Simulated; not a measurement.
Mg$_{2}$BeN$_{2}$ in space group I4/mmm (No. 139; Mg on 4e, Be on 2a, N on 4e) under volume change, the unnamed program at the PBEsol level (PAW), shape and atoms relaxed at each volume.

```csv
V (Å³/atom),E − E(relaxed) (meV/atom),P (GPa),gap on the k-mesh (eV)
9.676,…,…,…
9.995,16.0,8.46,1.13
10.314,3.8,3.91,1.04
10.633,0.0,0.00,0.95
10.952,…,…,…
11.271,13.0,-6.23,0.76
11.590,27.9,-8.67,0.67
```

Q: Complete the blanks.

A: 
- 9.676, E − E(relaxed) (meV/atom): 38.0
- 9.676, P (GPa): 13.78
- 9.676, gap on the k-mesh (eV): 1.23
- 10.952, E − E(relaxed) (meV/atom): 3.4
- 10.952, P (GPa): -3.36
- 10.952, gap on the k-mesh (eV): 0.85

Q: What does a third-order Birch–Murnaghan fit give for V₀, B₀ and B′?

A: V₀ = 10.63 Å³/atom, B₀ = 120 GPa, B′ = 4.1.

Q: How does the gap respond to pressure near equilibrium?

A: dE_g/d ln V ≈ -3.1 eV, so dE_g/dP = −(dE_g/d ln V)/B₀ ≈ 26 meV/GPa (for the gap sampled on this mesh).

The start of the workflow was typed in or built on a structure type; neither database checked (COD, Materials Project) lists it. Whether it is the stable phase at ambient conditions was not checked. The PBEsol relaxation kept the symmetry of its start; whether a distortion lowers the energy is not shown.

Potentials: the earlier of the program's two PAW sets. The files were generated under PBE; for other functionals the program regenerates the frozen cores, and for LDA and PBEsol the local potential too.
